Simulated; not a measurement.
Q: Each is relaxed and computed with an electronic-structure code at the r²SCAN level (PAW). Which is the only one with a gap?
(A) BaCo2Ge2, I4/mmm (Ba on 2a, Co on 4d, Ge on 4e)
(B) BaGaGeH, P3m1 (Ba on 1b, Ga on 1a, Ge on 1c, H on 1a)
(C) Zr2HC, P3m1 (Zr on 1a, Zr on 1b, H on 1a, C on 1c)
(D) BaGa2H2, P-3m1 (Ba on 1a, Ga on 2d, H on 2d)

A: B, BaGaGeH, P3m1 (Ba on 1b, Ga on 1a, Ge on 1c, H on 1a). BaGaGeH: gap 0.56 eV; BaGa2H2: metal; BaCo2Ge2: metal; Zr2HC: metal. Standing as an ambient phase not checked: BaGaGeH, P3m1 (Ba on 1b, Ga on 1a, Ge on 1c, H on 1a); BaGa2H2, P-3m1 (Ba on 1a, Ga on 2d, H on 2d); BaCo2Ge2, I4/mmm (Ba on 2a, Co on 4d, Ge on 4e); Zr2HC, P3m1 (Zr on 1a, Zr on 1b, H on 1a, C on 1c). All cells were relaxed under the symmetry of their starts (and spin orders); stability against distortions was not tested throughout. Rows with no word on spin ran without spin polarisation. Spin–orbit coupling is left out wherever it is not named.

Potentials: the later of the program's two PAW sets.
